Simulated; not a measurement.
**How far is this Zr2Br from the hull?**

Method: DFT PBE, scalar-relativistic, plane waves, PAW. All cells share a 420 eV cutoff and Γ-centred k meshes spaced at most about 0.3 Å⁻¹ (about 0.25 or finer for metals, 2π included). No spin polarisation.

The zero of energy is the elements' standard structures at the same level; no fitted shifts are applied. The references include crystalline Br.

All energies are static (0 K, no zero-point motion). Weakly bound directions are ill-defined at this level, which has no dispersion term (ZrBr R-3m). In Zr2Br P-4m2 an odd number of electrons in the primitive cell allows no gap without spin; a larger cell or a magnetic state could open one. A magnetic state wasn't ruled out in cells without spin, among them Zr2Br P-4m2. The reference form of Br is held partly by dispersion forces, which this level lacks.

The competitors are the elements and 3 reference phases of this chemical system (from databases or known types: ZrBr, ZrBr3, ZrBr4), relaxed at the same level; other known phases may be missing.

The candidate was reached from: HoSb2 type (C222), changed on relaxing.

```cif
data_structure
_symmetry_space_group_name_H-M 'P-4m2'
_symmetry_Int_Tables_number 115
_cell_length_a 3.3184
_cell_length_b 3.3184
_cell_length_c 6.7526
_cell_angle_alpha 90.000
_cell_angle_beta 90.000
_cell_angle_gamma 90.000
_cell_volume 74.36
loop_
_atom_site_label
_atom_site_type_symbol
_atom_site_symmetry_multiplicity
_atom_site_Wyckoff_symbol
_atom_site_fract_x
_atom_site_fract_y
_atom_site_fract_z
_atom_site_occupancy
Zr1 Zr 2 g 0.00000 0.50000 0.35127 1
Br1 Br 1 a 0.00000 0.00000 0.00000 1
```

Question: Is it stable, and against what?

Answer: Not stable. Its formation energy is -0.399 eV/atom. The lowest competing mixture at this composition is this:

```csv
phase,space group,source,share of atoms,ΔE_f (eV/atom)
Zr,-,element,0.3333,-0.0009
ZrBr,R-3m (No. 166),COD,0.6667,-1.016
```

The lowest database cell of Zr (-0.0009) lies slightly below the reference, hence the non-zero entry.

The mixture lies at -0.678 eV/atom, and the candidate lies 0.28 eV/atom above it. The candidate matches no cell in the subsets of the Crystallography Open Database and the Materials Project at hand. The margin is far too high for a likely synthesis.
